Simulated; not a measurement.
CoPt (L1₀ or tetragonal B2) was relaxed and computed twice (plane waves, PAW), once with PBEsol and once with r²SCAN.

```tsv
	run 1	run 2
cell	a = 2.676 Å, b = 2.676 Å, c = 3.730 Å, α = 90.00°, β = 90.00°, γ = 90.00°	a = b = 2.6583 Å, c = 3.6630 Å, α = β = γ = 90.00°
ΔH_f (eV/atom)	-0.14	-0.07
B₀ by P(V) fit (GPa)	228	251
spin order and moments (μB)	ferromagnetic; net 1.22 per atom; largest site about 2.2	ferromagnetic; net 1.10 per atom; largest site about 1.8
```

Which run used which functional?

Run 1 is r²SCAN, run 2 is PBEsol.

Spin orders computed, not proven ground states: CoPt, L1₀ or tetragonal B2 with r²SCAN ferromagnetic; CoPt, L1₀ or tetragonal B2 with PBEsol ferromagnetic. All cells were relaxed under the symmetry of their starts (and spin orders); stability against distortions was not tested throughout. Spin–orbit coupling is left out wherever it is not named.

Potentials: the earlier of the program's two PAW sets. The files were generated under PBE; for other functionals the program regenerates the frozen cores, and for LDA and PBEsol the local potential too.

The program is a plane-wave DFT code.

Formation energies count from the lowest solids of the elements computed at the same level, not from gases.
